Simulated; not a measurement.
BeS (CsCl type), relaxed and computed with several functionals (plane waves, PAW).

| functional | a (Å) | ΔH_f (eV/atom) | B₀ by P(V) fit (GPa) |
|---|---|---|---|
| PBEsol | … | … | … |
| PBE | 2.926 | 0.45 | 84.4 |
| r²SCAN | 2.941 | 0.49 | 82.7 |

Question: Some entries are withheld; supply them.

Answer: 
- PBEsol, a (Å): 2.895
- PBEsol, ΔH_f (eV/atom): 0.32
- PBEsol, B₀ by P(V) fit (GPa): 91.1

Constructed cells (a structure type filled with these elements, in neither database checked): BeS, CsCl type. With all three functionals its formation energy is positive, so it is unstable against decomposition into the elements. All cells were relaxed under the symmetry of their starts (and spin orders); stability against distortions was not tested throughout.

Potentials: the earlier of the program's two PAW sets. The files were generated under PBE; for other functionals the program regenerates the frozen cores, and for LDA and PBEsol the local potential too.

The program is a plane-wave DFT code.

Formation energies count from the lowest solids of the elements computed at the same level, not from gases.
